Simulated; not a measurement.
ZrO₂ (P4_2/nmc), relaxed and computed with several functionals (plane waves, PAW). Much of their spread follows the volume that each gives.

```json
[
 {"functional": "PBE", "V (Å³/atom)": "11.55", "B₀ by P(V) fit (GPa)": "154"},
 {"functional": "LDA", "V (Å³/atom)": "10.79", "B₀ by P(V) fit (GPa)": "203"},
 {"functional": "PBEsol", "V (Å³/atom)": "11.09", "B₀ by P(V) fit (GPa)": "181"},
 {"functional": "r²SCAN", "V (Å³/atom)": "11.30", "B₀ by P(V) fit (GPa)": "179"},
 {"functional": "HSE06", "V (Å³/atom)": "11.16", "B₀ by P(V) fit (GPa)": "?"}
]
```

### Question
Fit a straight line to ln B₀ against ln V and predict the withheld value.

### Answer
Least squares on the 4 shown rows: ln B₀ = -3.78 × ln V + (14.309), with a scatter of 3 %. For HSE06 this gives 180. The run itself gave 178, within the scatter.

Not the usual ambient phase: ZrO2, P4_2/nmc (Zr on 2a, O on 4d). All cells were relaxed under the symmetry of their starts (and spin orders); stability against distortions was not tested throughout. Rows with no word on spin ran without spin polarisation. Scalar-relativistic: spin–orbit coupling is off unless named, which matters more the heavier the elements.

Potentials: the earlier of the program's two PAW sets. The files were generated under PBE; for other functionals the program regenerates the frozen cores, and for LDA and PBEsol the local potential too.

The program is a plane-wave DFT code.
